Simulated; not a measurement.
YN:
```yaml
crystal:
  lattice:
    - [0.00000, 2.44787, 2.44787]
    - [2.44787, 0.00000, 2.44787]
    - [2.44787, 2.44787, 0.00000]
  atoms:
    - { symbol: Y, position: [0.00000, 0.00000, 0.00000] }
    - { symbol: N, position: [0.50000, 0.50000, 0.50000] }
```

Relaxed with r²SCAN. Special points in fractions of this cell's reciprocal vectors: Γ (0.000, 0.000, 0.000); X (0.500, 0.000, 0.500); U (0.625, 0.250, 0.625); K (0.375, 0.375, 0.750); L (0.500, 0.500, 0.500); W (0.500, 0.250, 0.750).

Question: List the band energies nearest the valence-band maximum at these points for the unnamed program at the r²SCAN with spin–orbit coupling level (PAW).

Answer: In eV from the valence-band maximum; about four levels below and three above (degenerate sets whole), none deeper than 8.9 eV; points with the same levels are listed once.

```tsv
k	below	above
Γ	0.00 0.00 0.00 0.00	3.51 3.51 3.51 3.51
X	-0.46 -0.46 -0.37 -0.37	0.56 0.56 7.29 7.29
U	-1.62 -1.62 -1.35 -1.35	2.84 2.84 6.75 6.75
L	-2.31 -2.31 -2.30 -2.30	6.19 6.19 6.81 6.81
W	-1.61 -1.61 -1.49 -1.49	4.41 4.41 4.44 4.44
```

Space group Fm-3m (rock salt). The r²SCAN relaxation kept the symmetry of its start. The run is not spin-polarised.

Potentials: the earlier of the program's two PAW sets.
